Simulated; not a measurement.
Crystals of one structure type (CsCl type) and one family of elements, relaxed and computed with an electronic-structure code at the PBEsol level (PAW).

```tsv
crystal	gap (eV)	electron conductivity mass (mₑ)
CsI	3.85	0.27
CsBr	4.45	?
RbCl	4.94	0.36
KF	6.65	0.49
```

Q: Fit a straight line to ln m* against ln E_g and predict the withheld value.

A: Least squares on the 3 shown rows: ln m* = 1.09 × ln E_g + (-2.773), with a scatter of 1 %. For CsBr this gives 0.32. The run itself gave 0.29, outside the scatter: the line misses something about this case.

Not the usual ambient phase: RbCl, CsCl type; KF, CsCl type. All cells were relaxed under the symmetry of their starts (and spin orders); stability against distortions was not tested throughout. Spin–orbit coupling is left out wherever it is not named.

Potentials: the later of the program's two PAW sets.
